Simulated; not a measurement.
RbBr:
```cif
data_Br4Rb4
_chemical_formula_sum 'Rb4 Br4'
_space_group_name_H-M_alt 'Fm-3m'
_space_group_IT_number 225
_space_group_name_Hall '-F 4 2 3'
_cell_length_a 7.01787
_cell_length_b 7.01787
_cell_length_c 7.01787
_cell_angle_alpha 90.000
_cell_angle_beta 90.000
_cell_angle_gamma 90.000
loop_
_atom_site_label
_atom_site_type_symbol
_atom_site_symmetry_multiplicity
_atom_site_Wyckoff_symbol
_atom_site_fract_x
_atom_site_fract_y
_atom_site_fract_z
_atom_site_occupancy
Rb1 Rb 4 a 0.00000 0.00000 0.00000 1
Br1 Br 4 b 0.50000 0.50000 0.50000 1
```
(The calculation used a cell of 2 atoms; values per cell refer to that cell.)

Relaxed with PBE.

### Question
Decompose the optical modes at the zone centre into irreducible representations, and say which are infrared and Raman allowed.

### Answer
Point group m-3m: Γ_opt = T1u. Infrared: T1u. Raman: none.

### Question
Assign frequencies (DFPT, the unnamed program at the PBE level (PAW); without the LO–TO term).

### Answer
T1u 76 cm⁻¹.

Symmetry was held in the PBE relaxation; phonons on a q-mesh show no instability.

Potentials: the later of the program's two PAW sets.
